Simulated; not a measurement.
**Yb, first-principles data**

Yb:
```
Yb
1.0
    0.00000     2.61125     2.61125
    2.61125     0.00000     2.61125
    2.61125     2.61125     0.00000
Yb
1
Cartesian
  0.00000   0.00000   0.00000
```

Space group Fm-3m (No. 225), fcc (Cu type); conventional cell a = 5.2225 Å, b = 5.2225 Å, c = 5.2225 Å, α = 90.00°, β = 90.00°, γ = 90.00°.

Method: DFT-PBE with PAW potentials. Geometry: relaxed at this level of theory. Other levels are named where they apply.

### Cell and energy

- Volume per atom = 35.61 Å³
- Density = 8.07 g/cm³

### Electronic structure

- Electronic character: metallic (no gap)
- Density of states at the Fermi level: 0.47 states/eV per atom (mean over ±0.08 eV)

### Magnetism

* **Magnetic order**: non-magnetic (starting moments vanished)

### Mechanics

Elastic constants (relaxed ions, GPa): C11 = 23.2, C12 = 16.0, C44 = 21.0
Mechanical stability: stable (all eigenvalues of C positive)
Hill bulk and shear moduli: 18.4 and 10.6 GPa
Young's modulus: 26.6 GPa
Poisson's ratio: 0.26
Debye temperature from the elastic constants: 115 K

Its a lies well below the measured 5.49 Å. The 4f shell is nearly full (13.8 electrons), so the metal is divalent here, as in reality, and the short a doesn't come from a trivalent state.

The PBE relaxation kept the symmetry of its start. The workflow began spin-polarised and lost its moments. The 4f shell is in the valence. No Hubbard U is applied. As this level gives no gap, shear constants depend on the k-mesh and smearing (Fermi–Dirac, 0.1 eV here). Scalar-relativistic: spin–orbit coupling is off unless named, which matters more the heavier the elements.

Potentials: the later of the program's two PAW sets.
